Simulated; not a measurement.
## A decomposition energy, worked out: Sn2TeAs2

These are results of DFT PBE, scalar-relativistic, plane waves, PAW, not measurements. All cells share a 420 eV cutoff and Γ-centred k meshes spaced about 0.3 Å⁻¹ or finer (0.25 for metals, 2π included). No spin polarisation.

Energies over the elements count from the elements' standard structures at the same level, with no fitted energy shifts. The references include grey tin.

These are static total energies at zero pressure. These runs have no spin–orbit coupling, which can matter for Te. In Sn4As3 R-3m an odd number of electrons in the primitive cell allows no gap without spin; a larger cell or a magnetic state could open one. The reference forms of As and Te are held partly by dispersion forces, which this level lacks.

A trial structure of Sn2TeAs2 (reached from: a cell proposed by chemical analogy; relaxed: space group Cmc2_1 (No. 36), a = 12.384 Å, b = 7.317 Å, c = 6.942 Å) has a formation energy of -0.048 eV/atom. At its composition the lowest mixture among the elements and 10 reference phases computed alike (others may be missing) consists of these:

```tsv
phase	source	ΔE_f (eV/atom)
As (solid)	element	-0.001
Sn4As3 (R-3m)	COD	-0.074
SnTe (Fm-3m)	Materials Project	-0.288
```

The lowest database cell of As (-0.001) lies slightly below the reference, hence the non-zero entry.

Task: Write the balanced decomposition and find its energy per atom, per formula unit and per mole of formula units.

Result: Balancing Sn, Te and As gives 4 Sn2TeAs2 → 5 As + Sn4As3 + 4 SnTe. The left side holds 20 atoms, and the products take 5/20 (As), 7/20 (Sn4As3) and 8/20 (SnTe) of them. The mixture therefore lies at 5/20 × (-0.001) + 7/20 × (-0.074) + 8/20 × (-0.288) = -0.141 eV/atom. The reaction energy is -0.141 − (-0.048) = -0.093 eV/atom. Times 5 atoms that is -0.465 eV per Sn2TeAs2, and times 96.485 it is -45 kJ per mole of Sn2TeAs2. Decomposition is downhill, so the trial structure is unstable against this mixture.
